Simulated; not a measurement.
hypothetical ZrPbO3 (space group R3c)

```
CELL_PARAMETERS angstrom
      2.92144     1.68669     4.80943
     -2.92144     1.68669     4.80943
      0.00000    -3.37338     4.80943
ATOMIC_POSITIONS crystal
  Pb 0.71491 0.71491 0.71491
  Pb 0.21491 0.21491 0.21491
  Zr 0.98503 0.98503 0.98503
  Zr 0.48503 0.48503 0.48503
  O  0.79266 0.26501 0.69211
  O  0.26501 0.69211 0.79266
  O  0.69211 0.79266 0.26501
  O  0.29266 0.19211 0.76501
  O  0.19211 0.76501 0.29266
  O  0.76501 0.29266 0.19211
```

The atoms are displaced by Q × the pattern below (from a DFPT mode at Γ, largest move 1; Q in Å), at fixed cell. It is one choice among 2 degenerate patterns.

```tsv
atom	x	y	z
Pb1	-0.002	-0.004	0.000
Pb2	-0.002	0.004	0.000
Zr3	0.013	0.115	0.000
Zr4	0.013	-0.115	0.000
O5	0.357	-0.232	0.299
O6	-0.358	-0.181	0.263
O7	-0.046	-0.826	-0.562
O8	-0.046	0.826	0.562
O9	-0.358	0.181	-0.263
O10	0.357	0.232	-0.299
```

Computed with PBEsol (plane waves to 420 eV, PAW, scalar-relativistic). k mesh 7×7×7 (Γ-centred), Fermi-Dirac smearing 0.05 eV. E stands for the smeared free energy. Stress and pressure are positive under compression. Spin-orbit coupling is left out, though Pb is heavy. ZrPbO3 is run without spin polarisation. ZrPbO3 was placed on the given prototype; in this space group it isn't among the measured cells at hand, so it is a hypothetical phase, unless it forms under other conditions; the measured ambient cells at hand have space group No. 55. ZrPbO3 was relaxed with its symmetry unable to fall. ΔE is measured from the undisplaced structure.

```
Q (Å)   −dE/dQ from forces (eV/Å)  ΔE (meV/cell)  P (GPa)
------  -------------------------  -------------  -------
-0.180                     11.442            954        …
-0.150                      9.111            647     3.13
-0.120                      7.009            405     1.99
-0.090                      5.092              …     1.12
-0.060                      3.316              …     0.49
-0.030                      1.634             24     0.12
0.000                       0.000              0     0.00
0.030                      -1.634             24     0.12
0.060                      -3.316              …     0.49
0.090                      -5.092              …     1.12
0.120                      -7.009            405     1.99
0.150                      -9.111            647     3.13
0.180                     -11.442            954        …
```

Question: Complete the blanks.

Answer: 
- -0.180, P (GPa): 4.53
- -0.090, ΔE (meV/cell): 224
- -0.060, ΔE (meV/cell): 99
- 0.060, ΔE (meV/cell): 99
- 0.090, ΔE (meV/cell): 224
- 0.180, P (GPa): 4.53

(A displaced cell: forces are minus the slopes of the energy, force constants its curvatures, and phonons follow from these.)
